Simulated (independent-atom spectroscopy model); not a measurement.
NaGdSe₂: photoelectron survey

Material: NaGdSe₂, density 5.393 g/cm³ (from a DFT-relaxed cell). Simulated without chemical shifts from Dirac-Slater cross sections, dipole angular factors and TPP-2M paths; analyser transmission is flat. The TPP-2M gap parameter is set to 0, which shortens the paths if the solid is an insulator. Listed are full shells bound by more than 14 eV, with kinetic energy above 150 eV and area above 1 % of the strongest (a doublet is listed only if both partners pass the cuts on binding and kinetic energy, and then whole if its stronger partner passes 1 %); Auger lines and the 2s levels of N, O and F are left out, and shallow levels are bands in real solids.

Conditions: photon energy 1253.6 eV, 45° between source and analyser.

Peaks as binding energy (eV) (assignment, relative intensity): 20.0 (Gd 5p, 7.8), 30.5 (Na 2p, 2.7), 36.0 (Gd 5s, 2.5), 54.6 (Se 3d5/2, 34.9), 55.5 (Se 3d3/2, 23.9), 63.5 (Na 2s, 4.1), 142.6 (Gd 4d, 100.0), 160.7 (Se 3p3/2, 55.4), 166.5 (Se 3p1/2, 28.5), 229.6 (Se 3s, 22.3), 271.0 (Gd 4p3/2, 29.9), 286.0 (Gd 4p1/2, 12.9), 378.6 (Gd 4s, 10.0), 1070.8 (Na 1s, 24.0).
